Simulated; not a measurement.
**S started on a N site next to a Si vacancy in β-Si3N4, 41 atoms, charge −1**

These are results of DFT, PBEsol, PAW, plane waves, not measurements.

Command:

```sh
dft run in.yaml --threads 2 --pin off --max-ram 19000MiB --runs-dir r --events-out ev --progress --plain --backend cuda --devices 0, --max-vram 18GiB
```

The input less its lattice and atoms:

```yaml
crystal:
  symmetry: { detect: false }
kpoints:
  mp_grid: { grid: [1, 1, 1], shift: [0.25, 0.25, 0.25] }
hamiltonian:
  xc: pbesol
total_charge: -1
scf:
  occupations: { method: fermi_dirac, width: 0.01 }
relax:
  f_tol: 0.03
  max_steps: 80
  escape_saddle: false
  adjacent_minimum: "off"
output:
  forces: true
  eigenvalues: true
  populations: true
  charged_corrections: { epsilon: 8 }
```

Start:

```
Si N S
1.0
     7.62472    0.00000    0.00000
    -3.81236    6.60320    0.00000
     0.00000    0.00000    8.73130
Si N S
17 23 1
Direct
  0.17338 0.76866 0.08296
  0.17278 0.76076 0.41873
  0.17780 0.76813 0.75203
  0.23479 0.40501 0.07910
  0.23000 0.40412 0.41882
  0.22895 0.40638 0.75070
  0.59375 0.82649 0.08275
  0.59824 0.82820 0.75071
  0.83022 0.23335 0.24765
  0.82982 0.23384 0.58327
  0.82820 0.23294 0.91822
  0.77086 0.59403 0.25004
  0.76128 0.58876 0.58325
  0.76834 0.59493 0.91665
  0.40685 0.17469 0.24958
  0.40763 0.17625 0.58759
  0.40719 0.17495 0.91450
  0.33391 0.66743 0.08240
  0.33237 0.66215 0.41571
  0.33313 0.65990 0.74804
  0.66387 0.33635 0.24893
  0.66631 0.33216 0.58555
  0.66417 0.33751 0.91754
  0.32732 0.02979 0.08282
  0.33449 0.03223 0.41976
  0.32643 0.02618 0.74775
  0.97197 0.30306 0.08118
  0.97289 0.30484 0.41861
  0.97275 0.30135 0.74750
  0.69737 0.67066 0.08100
  0.69714 0.66573 0.75084
  0.66439 0.96695 0.25144
  0.67218 0.96971 0.58235
  0.67059 0.97025 0.91452
  0.02851 0.70031 0.25119
  0.03432 0.70098 0.58056
  0.02986 0.69754 0.91678
  0.29856 0.32692 0.25201
  0.30150 0.33283 0.58362
  0.29849 0.32905 0.91407
  0.70055 0.67180 0.41420
```

Steps:

```csv
step,energy less the first (eV),largest force component (eV/Å)
start,0.000,12.744
1,-3.790,4.336
2,-5.110,0.974
3,-5.320,0.494
4,-5.327,0.479
5,-5.398,0.137
6,-5.405,0.074
7,-5.406,0.028
```

A structure on the way, about -5.33 eV from the start:

```xyz
41
Lattice="7.6247 0.0000 0.0000 -3.8124 6.6032 0.0000 0.0000 0.0000 8.7313" Properties=species:S:1:pos:R:3 pbc="T T T"
Si   -1.5729    5.0596    0.7307
Si   -1.6029    5.0872    3.6273
Si   -1.5753    5.0646    6.5472
Si    0.2558    2.6727    0.7408
Si    0.2616    2.5558    3.6335
Si    0.2656    2.6695    6.5356
Si    1.3712    5.4521    0.7306
Si    1.3728    5.4393    6.5360
Si    5.4272    1.4997    2.1653
Si    5.4319    1.4987    5.1122
Si    5.4661    1.5150    7.9970
Si    3.5969    3.9513    2.1170
Si    3.6117    3.9539    5.1579
Si    3.6143    3.9111    8.0012
Si    2.5406    1.1244    2.1658
Si    2.5386    1.1281    5.1057
Si    2.4751    1.1527    8.0069
N     0.0093    4.3784    0.7206
N    -0.2615    4.1253    3.6288
N     0.0022    4.3732    6.5468
N     3.8545    2.2563    2.1941
N     3.8582    2.2556    5.0828
N     3.8620    2.1971    8.0076
N     2.4770    0.1873    0.7111
N     2.4620    0.2066    3.6371
N     2.4812    0.1935    6.5667
N     6.2762    2.0431    0.7246
N     6.3006    1.8131    3.6362
N     6.2759    2.0555    6.5481
N     2.7643    4.3940    0.6811
N     2.7605    4.3817    6.5899
N     1.3135    6.4739    2.0388
N     1.3143    6.4685    5.2314
N     1.4373    6.3889    7.9969
N    -2.5056    4.7459    2.1637
N    -2.4986    4.7605    5.1086
N    -2.4441    4.6643    8.0025
N     1.0976    2.1108    2.1633
N     1.0893    2.1028    5.1079
N     1.0650    2.1641    8.0050
S     2.2905    4.6915    3.6414
```

End:

```
Si N S
1.0
     7.62472    0.00000    0.00000
    -3.81236    6.60320    0.00000
     0.00000    0.00000    8.73130
Si N S
17 23 1
Direct
  0.17778 0.76676 0.08265
  0.17317 0.76783 0.41652
  0.17752 0.76661 0.75030
  0.23646 0.40620 0.08382
  0.22768 0.39123 0.41639
  0.23586 0.40563 0.74915
  0.59622 0.82788 0.08389
  0.59574 0.82690 0.74902
  0.82482 0.22634 0.24722
  0.82442 0.22531 0.58567
  0.83071 0.23086 0.91656
  0.77171 0.59559 0.24150
  0.77176 0.59506 0.59167
  0.77033 0.59244 0.91651
  0.41370 0.17056 0.24936
  0.41354 0.17076 0.58373
  0.41111 0.17394 0.91657
  0.33554 0.66507 0.08136
  0.28533 0.63031 0.41520
  0.33466 0.66448 0.75078
  0.67278 0.33831 0.25062
  0.67270 0.33753 0.58292
  0.67138 0.33279 0.91691
  0.33537 0.02908 0.08172
  0.33343 0.02913 0.41660
  0.33592 0.02905 0.75136
  0.97777 0.30965 0.08253
  0.96321 0.27900 0.41654
  0.97708 0.30870 0.75043
  0.69735 0.66640 0.07830
  0.69651 0.66549 0.75485
  0.66407 0.97980 0.23460
  0.66450 0.97795 0.59758
  0.67325 0.96893 0.91638
  0.03131 0.71187 0.24740
  0.03125 0.71195 0.58573
  0.03235 0.70237 0.91643
  0.30098 0.32113 0.24844
  0.30082 0.32117 0.58445
  0.30296 0.32763 0.91638
  0.67008 0.71948 0.41686
```

The calculation finished and met its thresholds.

Time: 9.8 s of wall time on one NVIDIA H100 with 2 processor threads, on a host shared with other runs; peak host memory 1.2 GiB.

Q: How much energy did the relaxation gain, and which atom moved most?

A: 5.41 eV in 7 steps, from a start with small random displacements; atom 41 (S) moved 0.52 Å, the median atom 0.06 Å (drift of the whole cell removed).

The run had no spin, and a state with a moment may lie lower. The one k point has no symmetry partners, which can distort the end along one axis.
